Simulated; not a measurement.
A starting guess for ScPd:

```
CELL_PARAMETERS angstrom
      3.28300     0.00000     0.00000
      0.00000     3.28300     0.00000
      0.00000     0.00000     3.28300
ATOMIC_POSITIONS crystal
  Pd 0.00000 0.00000 0.00000
  Sc 0.50000 0.50000 0.50000
```

Task: What pressure does DFT-r²SCAN with PAW potentials find here?

Result: 1.5 GPa.

Task: Cell and atoms are relaxed under the start's symmetry. What changes?

Result: The volume grows by 1.2 % and the energy changes by -1 meV/atom; space group Pm-3m. Structure at the end of this first relaxation, on a coarse k-mesh:
```
CELL_PARAMETERS angstrom
      3.29646     0.00000     0.00000
      0.00000     3.29646     0.00000
      0.00000     0.00000     3.29646
ATOMIC_POSITIONS crystal
  Pd 0.00000 0.00000 0.00000
  Sc 0.50000 0.50000 0.50000
```

The workflow started from an entry of the Crystallography Open Database (COD). Whether it is the stable phase at ambient conditions was not checked. The r²SCAN relaxation kept the symmetry of its start; its stability against distortions is not shown here. The run is not spin-polarised.

Potentials: the later of the program's two PAW sets.
